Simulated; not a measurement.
Input:

hypothetical WGe (rock salt)

```
WGe
1.0
    0.00000     2.54883     2.54883
    2.54883     0.00000     2.54883
    2.54883     2.54883     0.00000
Ge W
1 1
Direct
  0.00000   0.00000   0.00000
  0.50000   0.50000   0.50000
```

The cubic crystal is stretched along [111] and shrunk across it; the ratio is the stretch along the axis over the stretch across it, 1 for the crystal above. The volume and the fractional atomic positions are held.

Level of theory: PBEsol (plane waves to 420 eV, PAW, scalar-relativistic). Energies are extrapolated to zero smearing. Meshes differ from point to point; differences under 0.01 eV/atom mean nothing. k meshes: 14×14×14, 15×15×15, 16×16×16, 17×17×17. Spin-orbit coupling is left out, though W is heavy. WGe is run without spin polarisation. WGe was placed on the rocksalt prototype; in this space group it isn't among the measured cells at hand, so it is a hypothetical phase, unless it forms under other conditions. WGe was relaxed with its symmetry unable to fall. The zero of ΔE is the cubic cell at ratio 1.

The scan covers ratio from 0.440 to 1.240 in 17 points.

Task: Which structure does the crystal take at the ratio 1/2?

Result: CsCl type, Pm-3m (No. 221).

Task: Is the higher-symmetry structure at ratio 1/2 a minimum or a maximum along the path?

Result: A minimum. Symmetry makes the energy stationary there.

Task: How far does the structure at ratio 1/2 lie above (+) or below (−) the one at ratio 1?

Result: -0.39 eV/atom.

(A scan under strain: stresses follow from slopes of the energy per volume, elastic moduli from its curvatures.)
